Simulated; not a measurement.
A starting guess for VSi2:

```xyz
6
Lattice="-3.1077 3.1077 2.5005 3.1077 -3.1077 2.5005 3.1077 3.1077 -2.5005" Properties=species:S:1:pos:R:3 pbc="T T T"
Si     0.9820     4.0897     0.0000
Si     0.9820     2.1256     2.5005
Si     2.1256     0.9820     0.0000
Si     2.1256    -0.9820     2.5005
V      0.0000     0.0000     1.2503
V      0.0000     0.0000     3.7508
```
Starting moments (μB, in the order of the atoms Si Si Si Si V V): 0.0 0.0 0.0 0.0 2.0 2.0.

### Question
What pressure and largest force component does PBE in a plane-wave PAW code find here?

### Answer
-13.1 GPa and 0.01 eV/Å.

### Question
Cell and atoms are relaxed under the start's symmetry. What changes?

### Answer
The volume shrinks by 11.2 % and the energy changes by -82 meV/atom; space group I4/mcm. Structure at the end of this first relaxation, on a coarse k-mesh:
```xyz
6
Lattice="-2.9875 2.9875 2.4037 2.9875 -2.9875 2.4037 2.9875 2.9875 -2.4037" Properties=species:S:1:pos:R:3 pbc="T T T"
Si     0.9197     3.9072     0.0000
Si     0.9197     2.0679     2.4037
Si     2.0679     0.9197     0.0000
Si     2.0679    -0.9197     2.4037
V      0.0000     0.0000     1.2019
V      0.0000     0.0000     3.6056
```

The cell is a constructed one: a structure type filled with these elements; neither database checked (COD, Materials Project) lists it. COD files the formula under space group No. 181, so this cell is another polymorph or a model. Its standing as an ambient phase is unchecked. Symmetry was held in the PBE relaxation; its stability against distortions is not shown here. The workflow began spin-polarised and lost its moments.

Potentials: the later of the program's two PAW sets.
